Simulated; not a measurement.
Simulated powder pattern, Co Kα, λ = 1.79026 Å (kinematic, ideal powder, no thermal factors, no anomalous dispersion; the 30 strongest lines at most, above 1 %, up to 2θ = 90°):

```json
[
 {"2θ (°)": "14.64", "I/Imax (%)": "2.0"},
 {"2θ (°)": "29.52", "I/Imax (%)": "100"},
 {"2θ (°)": "36.36", "I/Imax (%)": "43"},
 {"2θ (°)": "39.39", "I/Imax (%)": "14"},
 {"2θ (°)": "47.51", "I/Imax (%)": "48"},
 {"2θ (°)": "52.37", "I/Imax (%)": "51"},
 {"2θ (°)": "59.13", "I/Imax (%)": "1.1"},
 {"2θ (°)": "61.27", "I/Imax (%)": "37"},
 {"2θ (°)": "67.46", "I/Imax (%)": "9.0"},
 {"2θ (°)": "73.39", "I/Imax (%)": "3.3"},
 {"2θ (°)": "77.23", "I/Imax (%)": "25"},
 {"2θ (°)": "84.77", "I/Imax (%)": "23"},
 {"2θ (°)": "88.49", "I/Imax (%)": "7.9"}
]
```

The pattern belongs to a structure relaxed with PBE in a plane-wave PAW code.

Q: Which compound is it?
A) HfS3, P2_1/m (Hf on 2e, S on 2e, S on 2e, S on 2e)
B) LaAsO4, P2_1/c (Pearson symbol mP24)
C) LaSF, P4/nmm (La on 2c, S on 2c, F on 2a)
D) Ga2S3, Cc (Pearson symbol mS20)

A: C, LaSF, P4/nmm (La on 2c, S on 2c, F on 2a)

Q: Give the lattice parameters.

A: a = 4.057 Å, c = 7.026 Å.

The first step of the workflow began from a Materials Project structure, measured or hypothetical; the Crystallography Open Database files this formula in space group No. 129, but the cells were not matched. Its standing as an ambient phase is unchecked. The cell was relaxed with PBE under the symmetry of its start; its stability against distortions is not shown here. Spin–orbit coupling is left out wherever it is not named.

Potentials: the earlier of the program's two PAW sets.
